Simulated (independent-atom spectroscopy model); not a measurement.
**X-ray reflectivity of GaAs / Si**

Model calculation of the specular X-ray reflectivity by Parratt recursion with Névot-Croce roughness and Henke factors; no beam divergence or background; θ is the grazing angle of incidence, not 2θ. Photon energy 8047.8 eV; layers from the top.

```csv
layer,density (g/cm³),thickness (nm),roughness of its top (nm)
GaAs,4.91,32.9,0.94
Si,2.33,substrate,0.74
```

(θ (°), log₁₀ R): (0.080, -0.01), (0.110, -0.01), (0.140, -0.01), (0.170, -0.02), (0.200, -0.02), (0.230, -0.03), (0.260, -0.05), (0.290, -0.12), (0.320, -0.93), (0.350, -0.83), (0.380, -1.29), (0.410, -1.86), (0.440, -1.46), (0.470, -1.78), (0.500, -2.61), (0.530, -2.11), (0.560, -2.05), (0.590, -2.53), (0.620, -3.11), (0.650, -2.56), (0.680, -2.54), (0.710, -3.03), (0.740, -3.63), (0.770, -3.03), (0.800, -2.97), (0.830, -3.38), (0.860, -4.20), (0.890, -3.52), (0.920, -3.36), (0.950, -3.67), (0.980, -4.62), (1.010, -4.07), (1.040, -3.76), (1.070, -3.94), (1.100, -4.74), (1.130, -4.75), (1.160, -4.20), (1.190, -4.23), (1.220, -4.80), (1.250, -5.69), (1.280, -4.70), (1.310, -4.57), (1.340, -4.92), (1.370, -6.39), (1.400, -5.31), (1.430, -4.96), (1.460, -5.13), (1.490, -5.99), (1.520, -6.15), (1.550, -5.43), (1.580, -5.42), (1.610, -5.93), (1.640, -7.92), (1.670, -5.99), (1.700, -5.78), (1.730, -6.05), (1.760, -7.19), (1.790, -6.70), (1.820, -6.22), (1.850, -6.30)

The reflectivity stays below one half from 0.32° on. Away from its ends the grid shows 13 minima deeper than 0.02 in log₁₀ R, and log₁₀ R is -6.3 at 1.85°.
